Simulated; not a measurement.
Input:

Input:
```yaml
crystal:
  lattice:
    - [-1.6350369541, 1.6350369541, 1.6350369541]
    - [1.6350369541, -1.6350369541, 1.6350369541]
    - [1.6350369541, 1.6350369541, -1.6350369541]
  atoms:
    - { symbol: Nb, position: [0.0, 0.0, 0.0] }
kpoints:
  mp_grid: { grid: [13, 13, 13] }
  band_path:
    path:
      - [[0.0, 0.0, 0.0], [0.5, -0.5, 0.5], [0.0, 0.0, 0.5], [0.0, 0.0, 0.0], [0.25, 0.25, 0.25], [0.5, -0.5, 0.5]]  # Γ-H-N-Γ-P-H
      - [[0.25, 0.25, 0.25], [0.0, 0.0, 0.5]]  # P-N
    npoints: 12
basis: { xc_grid: 2 }
hamiltonian:
  xc: pbesol
  pseudopotentials: { paw: { folder: ./paw }, kind: paw_fr }
magnetization: { noncollinear: true, spin_orbit: true }
scf:
  n_extra_bands: 13
  convergence: { dr2_threshold: 0.0000000001 }
  occupations: { method: gaussian, width: 0.05 }
output: { eigenvalues: true }
```

Output (shortened):

```
Pseudopotential: Nb, paw, valence charge 13
Functional definition: PBEsol
non-collinear run that drives no moment, with spin-orbit …
Crystal: 1 atoms, lattice volume = 17.484 Å³
Basis set: ecut = 420 eV, 321 PW (Γ), exchange–correlation on 40×40×40 points (8 copies of the dense FFT grid, shifted against one another)
Bands: 26, of which v1, the nominal top of the filled ones, is band 13 counted from 1 (12 counted from 0)
Symmetry: 48 space group operations + 48 with time reversal
k-points: 84 of 2197
Projection manifold: j_resolved (fully-relativistic pseudo-atomic orbitals)
SCF iter   1: F=—  HF=-4496.963772 eV  |F-HF|=—  |Δ(HF+E_count)|=         —  Δρ=8.00e-2  dr2=1.22e0  dr2_m=0.00e0 (ungated)  ethr=3.10e-3  |M|=0.00e0 ∫|m|=0.00e0 μB  |m|>n=0.0e0 m-floor=0.0e0 τ_xc=0.0e0  β_m=0.30  ⟨swp⟩=6.3  Hψ=5497  notcnv=0  defer=74
preconditioner: auto → none
SCF iter   2: F=—  HF=-4496.582889 eV  |F-HF|=—  |Δ(HF+E_count)|=   3.81e-1  Δρ=4.36e-2  dr2=3.01e-1  dr2_m=0.00e0 (ungated)  ethr=3.10e-3  |M|=0.00e0 ∫|m|=0.00e0 μB  |m|>n=0.0e0 m-floor=0.0e0 τ_xc=0.0e0  β_m=0.44  ⟨swp⟩=2.9  Hψ=2131  notcnv=0  defer=570
SCF iter   3: F=—  HF=-4496.474607 eV  |F-HF|=—  |Δ(HF+E_count)|=   1.08e-1  Δρ=1.18e-2  dr2=8.57e-3  dr2_m=0.00e0 (ungated)  ethr=2.31e-3  |M|=0.00e0 ∫|m|=0.00e0 μB  |m|>n=0.0e0 m-floor=0.0e0 τ_xc=0.0e0  β_m=0.66  ⟨swp⟩=3.0  Hψ=1583  notcnv=0  defer=570
SCF iter   4: F=—  HF=-4496.473275 eV  |F-HF|=—  |Δ(HF+E_count)|=   1.33e-3  Δρ=7.03e-4  dr2=9.30e-5  dr2_m=0.00e0 (ungated)  ethr=6.59e-5  |M|=0.00e0 ∫|m|=0.00e0 μB  |m|>n=0.0e0 m-floor=0.0e0 τ_xc=0.0e0  β_m=0.69  ⟨swp⟩=3.0  Hψ=1475  notcnv=0  defer=570
SCF iter   5: F=—  HF=-4496.473242 eV  |F-HF|=—  |Δ(HF+E_count)|=   3.36e-5  Δρ=1.02e-4  dr2=5.87e-7  dr2_m=0.00e0 (ungated)  ethr=7.16e-7  |M|=0.00e0 ∫|m|=0.00e0 μB  |m|>n=0.0e0 m-floor=0.0e0 τ_xc=0.0e0  β_m=0.83  ⟨swp⟩=2.1  Hψ=1300  notcnv=0  defer=570
SCF iter   6: F=—  HF=-4496.473241 eV  |F-HF|=—  |Δ(HF+E_count)|=   1.13e-6  Δρ=6.25e-6  dr2=6.02e-9  dr2_m=0.00e0 (ungated)  ethr=4.52e-9  |M|=0.00e0 ∫|m|=0.00e0 μB  |m|>n=0.0e0 m-floor=0.0e0 τ_xc=0.0e0  β_m=0.85  ⟨swp⟩=2.1  Hψ=1215  notcnv=0  defer=570
SCF iter   7: F=-4496.473241 eV  HF=-4496.473241 eV  |F-HF|=3.64e-12  |Δ(HF+E_count)|=   2.25e-9  Δρ=5.08e-7  dr2=6.55e-12  dr2_m=0.00e0 (ungated)  ethr=1.00e-12  |M|=0.00e0 ∫|m|=0.00e0 μB  |m|>n=0.0e0 m-floor=0.0e0 τ_xc=0.0e0  ⟨swp⟩=6.5  Hψ=5337  notcnv=0
SCF 1 converged in 7 iterations: F = -4496.473241 eV  dr2 = 6.55e-12
NSCF: frozen V_eff on 74 k-points
SCF converged after 7 iterations
Magnetization: |M| = 0.0000 μB,  M = (+0.0000, +0.0000, +0.0000) μB
Absolute magnetization: 0.0000 μB (∫|m|)
  site 0: m = (+0.0000, +0.0000, +0.0000) μB, |m| = 0.0000 μB  (R = 1.17 Å)
Free energy (F): -4496.473241 eV
Harris-Foulkes:  -4496.473241 eV  (|F-HF|=3.64e-12)
Internal energy: -4496.472340 eV  (E = F + TS)
E sigma→0 (E₀):  -4496.472790 eV
Entropy (-TS):   -0.000901 eV (-0.901 meV/atom)
Fermi energy:    18.284601 eV
--- Per-component energies (eV) ---
  E_band       = -60.278613
  E_kinetic    = 374.593354
  E_local      = -630.862817  (includes V_loc(G=0)·N_el)
  E_nonlocal   = 96.674392
  E_hartree    = 209.649944
  E_xc         = -165.104103
  E_vxc        = -200.720433  (∫ρ·V_xc dr)
  E_paw        = -3027.481237  (= ΣΔE_a)
  E_vpaw       = -119.263060  (= ΣTr[D̂ρ^β])
  E_aug_tail   = 0.000040  (compensation charges beyond the density's cutoff)
  E_ewald      = -1354.131547
  E_core_change = 0.189635  (= ΣΔE_core)
  E_smearing   = -0.000901  (= −TS)
  E_closure    = 0.000000  (closes the sum)
  Σ components = -4496.473241   (vs F -4496.473241, Δ=0.00e0)
  [band-id]    e_kinetic+e_local+e_nonlocal+2·e_hartree+e_vxc+e_vpaw+e_augmentation_tail = -60.278636   (vs E_band -60.278613, Δ=-2.23e-5)
--- Band table (eV; the first three rows and the last of 84) ---
  k-point 0: bands = ["-35.9127", "-35.9127", "-12.6915", "-12.6915", "-10.4842", "-10.4842", "-10.4842", "-10.4842", "12.2899", "12.2899", "18.5961", "18.5961", "18.5961", "18.5961", "18.7065", "18.7065", "21.6480", "21.6480", "21.6480", "21.6480", …
  k-point 1: bands = ["-35.8970", "-35.8970", "-12.7279", "-12.7279", "-10.5563", "-10.5563", "-10.4983", "-10.4983", "12.5415", "12.5415", "18.4664", "18.4664", "18.5921", "18.5921", "18.8871", "18.8871", "21.4125", "21.4125", "21.6486", "21.6486", …
  k-point 2: bands = ["-35.8533", "-35.8533", "-12.8341", "-12.8341", "-10.7462", "-10.7462", "-10.5355", "-10.5355", "13.2242", "13.2242", "18.0719", "18.0719", "18.4048", "18.4048", "19.5945", "19.5945", "21.0636", "21.0636", "21.6740", "21.6740", …
  k-point 83: bands = ["-35.4426", "-35.4426", "-13.5998", "-13.5998", "-11.5578", "-11.5578", "-11.5455", "-11.5455", "14.4301", "14.4301", "14.4749", "14.4749", "23.5669", "23.5669", "23.6916", "23.6916", "24.0234", "24.0234", "27.1592", "27.1592", …
```

Cost: very roughly 12 core-seconds on shared cores.

Space group Im-3m (bcc (W type)). The PBEsol relaxation kept the symmetry of its start. No spin polarisation was allowed.

Potentials: the earlier of the program's two PAW sets. The files were generated under PBE; for other functionals the program regenerates the frozen cores, and for LDA and PBEsol the local potential too.

The program is a plane-wave DFT code.
